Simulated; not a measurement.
A scan (energy against volume; even scaling of the relaxed cell, symmetry kept) gave these values. Calculation: PBE (plane waves to 420 eV, PAW, scalar-relativistic).

- Bulk modulus at fixed cell shape B₀ (third-order Birch-Murnaghan fit): 150 GPa
- Pressure derivative B₀′ (fit): 4.7
- Equilibrium volume of the fit: 13.57 Å³/atom

Question: Of these crystals, all scanned alike, which one is it?
A) InAgTe₂ (chalcopyrite)
B) ZnGeP₂ (chalcopyrite)
C) FeS₂ (marcasite type, space group Pnnm)
D) Ti₃Al (D019 type, space group P6_3/mmc)

Answer: C, FeS₂ (marcasite type, space group Pnnm). The others have, for the bulk modulus at fixed cell shape: ZnGeP2 74.2 GPa, InAgTe2 36.6 GPa, Ti3Al 114 GPa

All were relaxed with their symmetry unable to fall. FeS2 is run without spin polarisation. Relaxed FeS2 has the space group of a phase filed in the COD or a table of measured cells, and wasn't matched to it further. Relaxed ZnGeP2 has the space group of a phase filed in the COD or a table of measured cells, and wasn't matched to it further. Spin-orbit coupling is left out. Ti3Al is run without spin polarisation. With the shape held, the modulus is that of even scaling; a crystal free to change shape is softer.

(A scan under strain: stresses follow from slopes of the energy per volume, elastic moduli from its curvatures.)
